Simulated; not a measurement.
A relaxed database cell of SiNi2: P6₃/mmc (No. 194), hP6; a = b = 3.869 Å, c = 4.917 Å, α = β = 90.00°, γ = 120.00°; Si 2d (0.667, 0.333, 0.250); Ni 2c (0.333, 0.667, 0.250); Ni 2a (0.000, 0.000, 0.000). All values below come from PBEsol (plane waves to 420 eV, PAW, scalar-relativistic). Element references, the lowest calculated here: Si (Fd-3m), Ni (Fm-3m, ferromagnetic).

Total energies (eV/atom, σ → 0; comparable only within this code, potentials and settings):

```json
[
 {"phase": "SiNi2 (P6₃/mmc)", "E (eV/atom)": "-4077.725"},
 {"phase": "Si (Fd-3m)", "E (eV/atom)": "-621.492"},
 {"phase": "Ni (Fm-3m)", "E (eV/atom)": "-5804.974"},
 {"phase": "SiNi3 (Pm-3m)", "E (eV/atom)": "-4509.633"}
]
```

What is the formation energy of this P6₃/mmc form of SiNi2 from the elements?

E_f = -4077.725 − [1 × (-621.492) + 2 × (-5804.974)] / 3 = -0.58 eV/atom (-1.7 eV per formula unit).

A lower structure of this composition may exist.

Static energies, no anion corrections, no zero-point energy. Values are rounded to 0.01 eV/atom. Not shown to be the ambient phase of their composition (a lower form may be missing, and a cell relaxed within its start's symmetry can be a saddle point): SiNi2 (P6₃/mmc). The compounds carry no spin polarisation. A magnetic state may lie lower.
